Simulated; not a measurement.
ZnSe:
```cif
data_SeZn
_chemical_formula_sum 'Se1 Zn1'
_space_group_name_H-M_alt 'P 1'
_space_group_IT_number 1
_cell_length_a 3.79553
_cell_length_b 3.79553
_cell_length_c 3.79553
_cell_angle_alpha 60.000
_cell_angle_beta 60.000
_cell_angle_gamma 60.000
loop_
_space_group_symop_operation_xyz
  'x, y, z'
loop_
_atom_site_label
_atom_site_type_symbol
_atom_site_fract_x
_atom_site_fract_y
_atom_site_fract_z
_atom_site_occupancy
Se1 Se 0.00000 0.00000 0.00000 1
Zn1 Zn 0.50000 0.50000 0.50000 1
```

Relaxed with PBE.

### Question
Which orbitals make up the states near the Fermi level in plane-wave PAW PBE?

### Answer
Within 0.5 eV of the Fermi level: Se 4p 84 %, Zn 4s 9 %. Projections are on Löwdin-orthogonalised atomic valence shells; empty p or d shells of many metals are not among them.

### Question
Tabulate the density of states.

### Answer
States/eV per cell of 2 atoms, in 0.25 eV bins, energy from the Fermi level.

| E (eV) | total | Zn 3d | Se 4p | Zn 4s |
|---|---|---|---|---|
| -7.85 | 0.00 | 0.00 | 0.00 | 0.00 |
| -7.60 | 0.00 | 0.00 | 0.00 | 0.00 |
| -7.35 | 0.00 | 0.00 | 0.00 | 0.00 |
| -7.10 | 0.03 | 0.02 | 0.01 | 0.00 |
| -6.85 | 3.60 | 2.94 | 0.50 | 0.15 |
| -6.60 | 19.71 | 18.69 | 0.90 | 0.07 |
| -6.35 | 15.79 | 15.63 | 0.09 | 0.01 |
| -6.10 | 0.86 | 0.80 | 0.02 | 0.00 |
| -5.85 | 0.00 | 0.00 | 0.00 | 0.00 |
| -5.60 | 0.07 | 0.03 | 0.03 | 0.02 |
| -5.35 | 0.70 | 0.20 | 0.31 | 0.18 |
| -5.10 | 0.93 | 0.18 | 0.48 | 0.24 |
| -4.85 | 1.32 | 0.19 | 0.75 | 0.33 |
| -4.60 | 2.08 | 0.22 | 1.34 | 0.42 |
| -4.35 | 1.04 | 0.10 | 0.66 | 0.20 |
| -4.10 | 0.57 | 0.05 | 0.34 | 0.11 |
| -3.85 | 0.57 | 0.04 | 0.38 | 0.10 |
| -3.60 | 0.74 | 0.04 | 0.54 | 0.11 |
| -3.35 | 0.77 | 0.04 | 0.59 | 0.10 |
| -3.10 | 0.84 | 0.04 | 0.66 | 0.09 |
| -2.85 | 0.91 | 0.04 | 0.74 | 0.08 |
| -2.60 | 1.02 | 0.04 | 0.85 | 0.07 |
| -2.35 | 1.24 | 0.04 | 1.08 | 0.06 |
| -2.10 | 1.29 | 0.04 | 1.12 | 0.05 |
| -1.85 | 1.27 | 0.04 | 1.11 | 0.04 |
| -1.60 | 1.26 | 0.05 | 1.11 | 0.03 |
| -1.35 | 1.25 | 0.05 | 1.11 | 0.03 |
| -1.10 | 1.24 | 0.05 | 1.11 | 0.02 |
| -0.85 | 1.25 | 0.05 | 1.12 | 0.02 |
| -0.60 | 1.28 | 0.05 | 1.15 | 0.04 |
| -0.35 | 1.32 | 0.05 | 1.18 | 0.05 |
| -0.10 | 1.18 | 0.05 | 1.04 | 0.06 |
| 0.15 | 0.17 | 0.00 | 0.08 | 0.07 |
| 0.40 | 0.14 | 0.00 | 0.03 | 0.09 |
| 0.65 | 0.17 | 0.00 | 0.04 | 0.10 |
| 0.90 | 0.20 | 0.00 | 0.05 | 0.12 |
| 1.15 | 0.24 | 0.00 | 0.07 | 0.14 |
| 1.40 | 0.29 | 0.00 | 0.08 | 0.16 |
| 1.65 | 0.33 | 0.00 | 0.10 | 0.17 |
| 1.90 | 0.39 | 0.00 | 0.11 | 0.20 |
| 2.15 | 0.45 | 0.00 | 0.13 | 0.22 |
| 2.40 | 0.53 | 0.00 | 0.16 | 0.25 |
| 2.65 | 0.64 | 0.00 | 0.20 | 0.29 |
| 2.90 | 0.90 | 0.01 | 0.29 | 0.40 |
| 3.15 | 0.88 | 0.01 | 0.26 | 0.37 |
| 3.40 | 0.80 | 0.00 | 0.21 | 0.31 |
| 3.65 | 0.95 | 0.00 | 0.18 | 0.30 |
| 3.90 | 0.51 | 0.00 | 0.09 | 0.15 |
| 4.15 | 0.22 | 0.00 | 0.05 | 0.07 |
| 4.40 | 0.34 | 0.00 | 0.04 | 0.06 |
| 4.65 | 0.47 | 0.00 | 0.04 | 0.05 |

Space group Fm-3m (rock salt). This is a known high-pressure phase of the composition, computed here at zero pressure and temperature. The cell was relaxed with PBE under the symmetry of its start; its stability against distortions is not shown here. Scalar-relativistic: spin–orbit coupling is off unless named, which matters more the heavier the elements.

Potentials: the later of the program's two PAW sets.
